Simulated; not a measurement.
# BeH₂: stable or not

It was reached by relaxing an invented guess, and it needn't be the stable form of this composition.

The calculation used DFT PBE, scalar-relativistic, plane waves, PAW. Cutoff 420 eV, Γ-centred 6×4×6 mesh (12-atom cell), Gaussian smearing of 0.02 eV, no spin polarisation.

```xyz
12
Lattice="4.2318 0.0000 0.0000 0.0000 5.2835 0.0000 -0.0073 0.0000 4.5954" Properties=species:S:1:pos:R:3 pbc="T T T"
Be    0.6056    0.6352    3.4803
Be    2.1159    4.3291    0.0000
Be    3.6188    0.6352    1.1152
Be    0.0000    2.7111    0.0000
H     1.8569    5.2078    3.4612
H     0.0000    0.0579    0.0000
H    -0.0037    0.1121    2.2977
H     0.6815    2.0568    3.4873
H     2.3675    5.2078    1.1342
H     1.0847    3.4647    0.5967
H     3.1397    3.4647    3.9987
H     3.5429    2.0568    1.1082
```

Energies over the elements count from the elements' standard structures at the same level (H₂ as a molecule), with no fitted energy shifts.

Task: These tests were run: energy against the elements; random kick, then relaxation without symmetry; phonons on a 2×1×2 q mesh; elastic tensor. What do they show?

Result:

| test | result |
| --- | --- |
| energy against the elements | −0.009 eV/atom |
| random kick, then relaxation without symmetry | returns |
| phonons on a 2×1×2 q mesh | no imaginary mode on the mesh, but the interpolation dips to 84i cm⁻¹ between its points |
| elastic tensor | least eigenvalue -1 GPa |

It fails one test: elastic tensor. So it isn't even a local minimum. Undecided within the accuracy: energy against the elements and phonons on a 2×1×2 q mesh.

With hydrogen, zero-point motion can shift formation energies by some tens of meV/atom. The kick test ran on a coarse mesh. The run for the phonons used a 6×4×6 k mesh. The run for the elastic tensor used a 6×4×6 k mesh.

Wall times, where recorded: PBE single point (12 atoms), 4.2 s; PBE cell relaxation (2 runs, 12 atoms), 28 to 45 s each; PBE phonon run, 11 min; PBE elastic-constant run (12 atoms), 13 min. They ran on one thread of Arm Neoverse V2. Launch command: `dft run input.yaml --threads 1 --pin off --max-ram 2560MiB --backend cpu --events-out ev --progress --plain --runs-dir out`. The times give a sense of scale, and aren't a controlled comparison. The hosts were shared, and the program was a development build.
